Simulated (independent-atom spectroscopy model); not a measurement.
## Electron backscattering and penetration of Tb₂EuSe₄

Material: Tb₂EuSe₄, density 6.764 g/cm³ (from a DFT-relaxed cell). Monte Carlo simulation with 6000 electron tracks, free-atom Dirac elastic cross sections and the Joy-Luo stopping power; no straggling, secondaries or channelling.

Beam tilt 45° from the normal.

| beam (keV) | backscatter coefficient | mean exit energy / beam energy | depth holding 99 % of tracks (nm) | median deposition depth (nm) | radius holding 90 % of exits (nm) |
| --- | --- | --- | --- | --- | --- |
| 10 | 0.49 | 0.78 | 460 | 120 | 250 |
| 20 | 0.49 | 0.78 | 1400 | 370 | 770 |
| 25 | 0.49 | 0.78 | 2000 | 550 | 1100 |

Run: 1.8 s of CPU time on 1 thread of Intel(R) Xeon(R) Processor @ 2.60GHz (shared host), peak memory 0.87 GiB.
